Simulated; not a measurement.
Cu₂SiSe₃:
```
CELL_PARAMETERS angstrom
      3.37200     5.91633     0.00000
     -3.37200     5.91633     0.00000
     -2.15464     0.00000     6.41557
ATOMIC_POSITIONS crystal
  Si 0.94442 0.88591 0.52386
  Si 0.11409 0.05558 0.02386
  Cu 0.25813 0.23190 0.50244
  Cu 0.76810 0.74187 0.00244
  Cu 0.58720 0.58499 0.50032
  Cu 0.41501 0.41280 0.00032
  Se 0.47236 0.69815 0.12354
  Se 0.30185 0.52764 0.62354
  Se 0.64897 0.86609 0.62746
  Se 0.13391 0.35103 0.12746
  Se 0.81107 0.03090 0.14388
  Se 0.96910 0.18893 0.64388
```

Relaxed with PBE. Special points in fractions of this cell's reciprocal vectors: Γ (0.000, 0.000, 0.000); Y (0.500, 0.500, 0.000); M (0.500, 0.500, 0.500); A (0.000, 0.000, 0.500); L2 (0.000, 0.500, 0.500); V2 (0.000, 0.500, 0.000).

**Question.** List the band energies nearest the valence-band maximum at these points for the unnamed program at the PBE level (PAW).

**Answer.** In eV from the valence-band maximum; about four levels below and three above (degenerate sets whole), none deeper than 8.9 eV; points with the same levels are listed once.

```csv
k,below,above
Γ,-0.71 -0.14 -0.09 -0.01,0.20 1.15 1.88
Y,-1.13 -0.61 -0.29 -0.08,0.68 1.39 1.89
M,-1.04 -1.04 -0.83 -0.83,1.56 1.56 2.46 2.46
A,-0.48 -0.48 -0.42 -0.42,1.20 1.20 1.98 1.98
L2,-0.93 -0.87 -0.63 -0.44,0.86 1.28 1.84
V2,-0.98 -0.91 -0.73 -0.26,1.23 1.94 2.39
```

Space group Cc. The workflow started from a Materials Project entry (that database holds measured and hypothetical structures alike); the Crystallography Open Database copy checked does not list it. With Si and Cu taken as one species the cell has the higher symmetry F-43m, so it may be an ordered model of a mixed-site phase. Whether it is the stable phase at ambient conditions was not checked. The PBE relaxation kept the symmetry of its start; its stability against distortions is not shown here. The run is not spin-polarised. Scalar-relativistic: spin–orbit coupling is off unless named, which matters more the heavier the elements.

Potentials: the later of the program's two PAW sets.
